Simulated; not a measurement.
AgI:
```cif
data_AgI
_chemical_formula_sum 'Ag1 I1'
_space_group_name_H-M_alt 'P 1'
_space_group_IT_number 1
_cell_length_a 4.65028
_cell_length_b 4.65028
_cell_length_c 4.65028
_cell_angle_alpha 60.000
_cell_angle_beta 60.000
_cell_angle_gamma 60.000
loop_
_space_group_symop_operation_xyz
  'x, y, z'
loop_
_atom_site_label
_atom_site_type_symbol
_atom_site_fract_x
_atom_site_fract_y
_atom_site_fract_z
_atom_site_occupancy
Ag1 Ag 0.00000 0.00000 0.00000 1
I1 I 0.25000 0.25000 0.25000 1
```

Relaxed with r²SCAN.

### Question
Which orbitals make up the states near the band edges in plane-wave PAW r²SCAN?

### Answer
Top 1 eV of the valence band: I 5p 65 %, Ag 4d 33 %. Bottom 1 eV of the conduction band: Ag 5s 72 %, I 5s 13 %, I 5p 12 %. Projections are on Löwdin-orthogonalised atomic valence shells; empty p or d shells of many metals are not among them.

### Question
Tabulate the density of states.

### Answer
States/eV per cell of 2 atoms, in 0.25 eV bins, energy from the valence-band maximum.

| E (eV) | total | Ag 4d | I 5p | Ag 5s |
|---|---|---|---|---|
| -7.85 | 0.00 | 0.00 | 0.00 | 0.00 |
| -7.60 | 0.00 | 0.00 | 0.00 | 0.00 |
| -7.35 | 0.00 | 0.00 | 0.00 | 0.00 |
| -7.10 | 0.00 | 0.00 | 0.00 | 0.00 |
| -6.85 | 0.00 | 0.00 | 0.00 | 0.00 |
| -6.60 | 0.00 | 0.00 | 0.00 | 0.00 |
| -6.35 | 0.00 | 0.00 | 0.00 | 0.00 |
| -6.10 | 0.00 | 0.00 | 0.00 | 0.00 |
| -5.85 | 0.00 | 0.00 | 0.00 | 0.00 |
| -5.60 | 0.00 | 0.00 | 0.00 | 0.00 |
| -5.35 | 0.00 | 0.00 | 0.00 | 0.00 |
| -5.10 | 0.00 | 0.00 | 0.00 | 0.00 |
| -4.85 | 0.00 | 0.00 | 0.00 | 0.00 |
| -4.60 | 0.00 | 0.00 | 0.00 | 0.00 |
| -4.35 | 0.81 | 0.29 | 0.42 | 0.10 |
| -4.10 | 8.94 | 4.40 | 4.01 | 0.49 |
| -3.85 | 10.56 | 5.93 | 4.18 | 0.41 |
| -3.60 | 3.68 | 1.86 | 1.61 | 0.19 |
| -3.35 | 0.00 | 0.00 | 0.00 | 0.00 |
| -3.10 | 3.57 | 3.53 | 0.02 | 0.01 |
| -2.85 | 12.76 | 12.48 | 0.16 | 0.07 |
| -2.60 | 3.63 | 3.05 | 0.37 | 0.11 |
| -2.35 | 1.45 | 1.02 | 0.30 | 0.08 |
| -2.10 | 0.86 | 0.53 | 0.24 | 0.06 |
| -1.85 | 2.27 | 1.02 | 1.12 | 0.06 |
| -1.60 | 2.77 | 1.15 | 1.50 | 0.06 |
| -1.35 | 3.13 | 1.20 | 1.81 | 0.04 |
| -1.10 | 3.00 | 1.07 | 1.84 | 0.03 |
| -0.85 | 2.99 | 1.01 | 1.90 | 0.02 |
| -0.60 | 2.06 | 0.67 | 1.34 | 0.01 |
| -0.35 | 1.12 | 0.36 | 0.74 | 0.01 |
| -0.10 | 0.38 | 0.12 | 0.26 | 0.00 |
| 0.15 | 0.00 | 0.00 | 0.00 | 0.00 |
| 0.40 | 0.00 | 0.00 | 0.00 | 0.00 |
| 0.65 | 0.00 | 0.00 | 0.00 | 0.00 |
| 0.90 | 0.00 | 0.00 | 0.00 | 0.00 |
| 1.15 | 0.00 | 0.00 | 0.00 | 0.00 |
| 1.40 | 0.00 | 0.00 | 0.00 | 0.00 |
| 1.65 | 0.00 | 0.00 | 0.00 | 0.00 |
| 1.90 | 0.00 | 0.00 | 0.00 | 0.00 |
| 2.15 | 0.03 | 0.00 | 0.00 | 0.02 |
| 2.40 | 0.07 | 0.00 | 0.01 | 0.05 |
| 2.65 | 0.10 | 0.00 | 0.01 | 0.07 |
| 2.90 | 0.17 | 0.00 | 0.03 | 0.12 |
| 3.15 | 0.28 | 0.00 | 0.04 | 0.19 |
| 3.40 | 0.70 | 0.00 | 0.11 | 0.45 |
| 3.65 | 0.80 | 0.00 | 0.14 | 0.51 |
| 3.90 | 0.94 | 0.00 | 0.17 | 0.59 |
| 4.15 | 1.54 | 0.01 | 0.24 | 0.76 |
| 4.40 | 2.30 | 0.01 | 0.37 | 1.02 |
| 4.65 | 1.31 | 0.01 | 0.21 | 0.55 |
| 4.90 | 0.99 | 0.00 | 0.14 | 0.33 |
| 5.15 | 0.80 | 0.00 | 0.05 | 0.10 |
| 5.40 | 1.05 | 0.00 | 0.05 | 0.09 |
| 5.65 | 1.78 | 0.01 | 0.07 | 0.13 |
| 5.90 | 1.73 | 0.01 | 0.04 | 0.07 |
| 6.15 | 0.88 | 0.00 | 0.02 | 0.02 |
| 6.40 | 0.74 | 0.00 | 0.01 | 0.01 |
| 6.65 | 2.19 | 0.00 | 0.03 | 0.03 |

Space group F-43m (zinc blende). The cell was relaxed with r²SCAN under the symmetry of its start; phonons on a q-mesh show no instability. No spin polarisation was allowed. Scalar-relativistic: spin–orbit coupling is off unless named, which matters more the heavier the elements.

Potentials: the later of the program's two PAW sets.
